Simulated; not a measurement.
An input:

Input:
```yaml
crystal:
  lattice:
    - [3.0849539626, 0.0, 0.0]
    - [-1.5424769813, 2.6716485012, 0.0]
    - [0.0, 0.0, 7.0618031905]
  atoms:
    - { symbol: Si, position: [0.0, 0.5, 0.3333333333] }
    - { symbol: Si, position: [0.5, 0.5, 0.6666666667] }
    - { symbol: Si, position: [0.5, 0.0, 0.0] }
    - { symbol: C, position: [0.0, 0.5, 0.8333333333] }
    - { symbol: C, position: [0.5, 0.5, 0.1666666667] }
    - { symbol: C, position: [0.5, 0.0, 0.5] }
kpoints:
  mp_grid: { grid: [10, 10, 4] }
basis: { xc_grid: 2 }
hamiltonian:
  xc: pbe
  pseudopotentials: { kind: paw }
scf:
  occupations: { method: gaussian, width: 0.01 }
relax:
  f_tol: 0.01
  max_steps: 60
  cell: { stress_tol: 0.03 }
output: { eigenvalues: true }
```

Q: How many symmetry operations and irreducible k-points will the run report?

A: 12 operations, 42 of 400 k-points.

Q: With a cutoff of 420 eV, how many plane waves at Γ?

A: 1115.

It took around 11 core-seconds (rough) on shared server cores.

Space group P6_422. The start of the workflow was typed in or built on a structure type; neither database checked (COD, Materials Project) lists it. It is not the phase usual at ambient conditions (space group No. 186, 216). The cell was relaxed with PBE under the symmetry of its start; its stability against distortions is not shown here. Its formation energy is positive at this level, so the cell may be metastable or incomplete.

Potentials: the later of the program's two PAW sets.

The program is a plane-wave DFT code.
